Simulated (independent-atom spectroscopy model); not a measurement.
**Microprobe k-ratios of AlTlS₂O₈**

Material: AlTlS₂O₈, density 3.935 g/cm³ (from a DFT-relaxed cell). k-ratios are calculated against notional pure-element standards by Monte Carlo with 8000 tracks; absorption is included, secondary fluorescence is not, and H to Be give no line. Absorption of lines under 1 keV comes from tables that are poor there, so their k-ratios are uncertain by tens of per cent; lines near an edge of the matrix are ill-defined too.

Beam 5 keV at normal incidence, take-off angle 40°.

| line | mass share (%) | k-ratio | k / mass fraction | escaping fraction | mean depth (nm) |
| --- | --- | --- | --- | --- | --- |
| Al Kα | 6.4 | 0.0698 | 1.10 | 0.93 | 68 |
| Tl Mα | 48.3 | 0.322 | 0.67 | 0.97 | 58 |
| S Kα | 15.1 | 0.175 | 1.16 | 0.98 | 56 |
| O Kα | 30.2 | 0.307 | 1.02 | 0.72 | 80 |

Run: 0.76 s of CPU time on 1 thread of Intel(R) Xeon(R) Processor @ 2.60GHz (shared host), peak memory 0.87 GiB. The time includes the standards where they had not yet been cached.
